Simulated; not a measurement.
MgF2:
```cif
data_F4Mg2
_chemical_formula_sum 'Mg2 F4'
_space_group_name_H-M_alt 'P42/mnm'
_space_group_IT_number 136
_space_group_name_Hall '-P 4n 2n'
_cell_length_a 4.64209
_cell_length_b 4.64209
_cell_length_c 3.05601
_cell_angle_alpha 90.000
_cell_angle_beta 90.000
_cell_angle_gamma 90.000
loop_
_atom_site_label
_atom_site_type_symbol
_atom_site_symmetry_multiplicity
_atom_site_Wyckoff_symbol
_atom_site_fract_x
_atom_site_fract_y
_atom_site_fract_z
_atom_site_occupancy
Mg1 Mg 2 a 0.00000 0.00000 0.00000 1
F1 F 4 f 0.30342 0.30342 0.00000 1
```

Relaxed at zero pressure with HSE06 (plane waves, PAW).

Question: The volume is raised by 9 % and shape and atoms relax at that volume. What pressure results, and how do the axes share the change?

Answer: -7.0 GPa; a 3.4 %, b 3.4 %, c 2.0 %; the energy rises by 23 meV/atom.

Question: The gap sampled on the k-mesh is 9.39 eV before. And after?

Answer: 8.81 eV.

Question: Give the new structure.

Answer: 
Space group P4₂/mnm (No. 136); a = 4.798 Å, b = 4.798 Å, c = 3.118 Å, α = 90.00°, β = 90.00°, γ = 90.00°

```csv
atom,site,symmetry,x,y,z
Mg,2a,m.mm,0.0000,0.0000,0.0000
F,4f,m.2m,0.3061,0.3061,0.0000
```

The phase is kept; no other phase was compared at this pressure.

Space group P4_2/mnm (rutile). The HSE06 relaxation kept the symmetry of its start.

Potentials: the earlier of the program's two PAW sets. The files were generated under PBE; for other functionals the program regenerates the frozen cores, and for LDA and PBEsol the local potential too.
